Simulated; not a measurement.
CrSBr:
```
CrSBr
1.0
    3.48737     0.00000     0.00000
    0.00000     4.66091     0.00000
    0.00000     0.00000     8.37269
Cr S Br
2 2 2
Direct
  0.50000   0.00000   0.87847
  0.00000   0.50000   0.12153
  0.50000   0.50000   0.93252
  0.00000   0.00000   0.06748
  0.00000   0.00000   0.66661
  0.50000   0.50000   0.33339
```
The run started spin-polarised and ended ferromagnetic.

Relaxed with PBEsol. Special points in fractions of this cell's reciprocal vectors: Γ (0.000, 0.000, 0.000); X (0.500, 0.000, 0.000); S (0.500, 0.500, 0.000); Y (0.000, 0.500, 0.000); Z (0.000, 0.000, 0.500); U (0.500, 0.000, 0.500); R (0.500, 0.500, 0.500); T (0.000, 0.500, 0.500).

List the band energies nearest the valence-band maximum at these points for plane-wave PAW PBEsol.

In eV from the valence-band maximum; about four levels below and three above (degenerate sets whole), none deeper than 8.9 eV; points with the same levels are listed once.

```
k                      below                above
---  -----------------------  -------------------
Γ ↑  -1.15 -0.88 -0.30 -0.20       0.42 0.48 1.74
X ↑  -0.95 -0.95 -0.63 -0.63  0.36 0.36 1.72 1.72
S ↑  -0.92 -0.92 -0.62 -0.62  1.89 1.89 2.37 2.37
Y ↑  -0.67 -0.67 -0.56 -0.56  2.06 2.06 2.33 2.33
Z ↑   -1.19 -0.98 -0.51 0.00       0.30 0.60 1.83
U ↑  -0.95 -0.95 -0.60 -0.60  0.36 0.36 1.74 1.74
R ↑  -0.94 -0.94 -0.68 -0.68  1.80 1.80 2.28 2.28
T ↑  -0.67 -0.67 -0.67 -0.67  2.06 2.06 2.23 2.23
Γ ↓  -2.25 -1.47 -0.85 -0.78       0.86 0.93 1.06
X ↓  -2.35 -2.35 -2.04 -2.04  1.23 1.23 1.70 1.70
S ↓  -2.87 -2.87 -2.15 -2.15  1.42 1.42 1.99 1.99
Y ↓  -1.93 -1.93 -1.91 -1.91  0.92 0.92 1.79 1.79
Z ↓  -2.17 -2.13 -0.93 -0.85       0.91 0.93 1.05
U ↓  -2.38 -2.38 -2.05 -2.05  1.27 1.27 1.73 1.73
R ↓  -2.99 -2.99 -2.06 -2.06  1.38 1.38 1.92 1.92
T ↓  -1.90 -1.90 -1.36 -1.36  0.91 0.91 1.78 1.78
```

Space group Pmmn. The workflow started from a Materials Project entry (that database holds measured and hypothetical structures alike); the Crystallography Open Database copy checked does not list it. Its standing as an ambient phase is unchecked. Symmetry was held in the PBEsol relaxation; whether a distortion lowers the energy is not shown. Spin order of the final state: ferromagnetic, chosen from 5 collinear starts compared on coarse meshes (ties went to the first, and starts can fall back to one state), not a proven ground state. No Hubbard U is applied. A crystal of weakly bound layers computed without a dispersion correction: the cell and the soft elastic constants depend strongly on that. Point labels follow the cell of the run. Scalar-relativistic: spin–orbit coupling is off unless named, which matters more the heavier the elements.

Potentials: the later of the program's two PAW sets.
